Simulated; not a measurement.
Zr (bcc (W type), Im-3m) under volume change, PBE in a plane-wave PAW code, scaled uniformly.

```
V (Å³/atom)  E − E(relaxed) (meV/atom)  P (GPa)
-----------  -------------------------  -------
20.780                            57.3     9.48
21.466                            24.5     5.96
22.151                             5.9     2.80
22.836                             0.0     0.00
23.521                               …        …
24.206                            20.8    -4.68
24.891                               …        …
```

Q: Fill in the missing entries.

A: 
- 23.521, E − E(relaxed) (meV/atom): 5.4
- 23.521, P (GPa): -2.48
- 24.891, E − E(relaxed) (meV/atom): 45.1
- 24.891, P (GPa): -6.63

Q: What does a third-order Birch–Murnaghan fit give for V₀, B₀ and B′?

A: V₀ = 22.84 Å³/atom, B₀ = 87.7 GPa, B′ = 3.0.

This is a known high-temperature phase of the composition, computed here at zero pressure and temperature. The cell was relaxed with PBE under the symmetry of its start. At this level the phase is mechanically unstable. No spin polarisation was allowed.

Potentials: the later of the program's two PAW sets.
